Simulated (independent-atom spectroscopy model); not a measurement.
# Ion backscattering of Mn₃FeP₄O₁₆

Material: Mn₃FeP₄O₁₆, density 3.421 g/cm³ (from a DFT-relaxed cell). Calculated for a thin film: kinematic factor at the mean atomic weight, Rutherford cross section in the laboratory frame with L'Ecuyer screening, area = atoms × cross section. Energy loss, isotope splitting and nuclear resonances are left out, resolution is ideal, and atoms about as light as the ion give no peak.

Input settings:

```yaml
task: "rbs"
elements: ["Mn", "Fe", "P", "O"]
counts: [3, 1, 4, 16]
density: 3.421   # g/cm^3
ion: "H"
ion_energy: 0.2   # MeV
scattering_angle: 170   # deg
```

Conditions: 0.2 MeV ¹H ions, scattering angle 170°.

| energy (keV) | assignment | relative intensity | kinematic factor | cross section (b/sr) |
| --- | --- | --- | --- | --- |
| 155.7 | O | 55.0 | 0.7786 | 2.08 |
| 175.8 | P | 48.4 | 0.8789 | 7.32 |
| 186.0 | Mn | 100.0 | 0.9298 | 20.2 |
| 186.2 | Fe | 36.0 | 0.9309 | 21.8 |
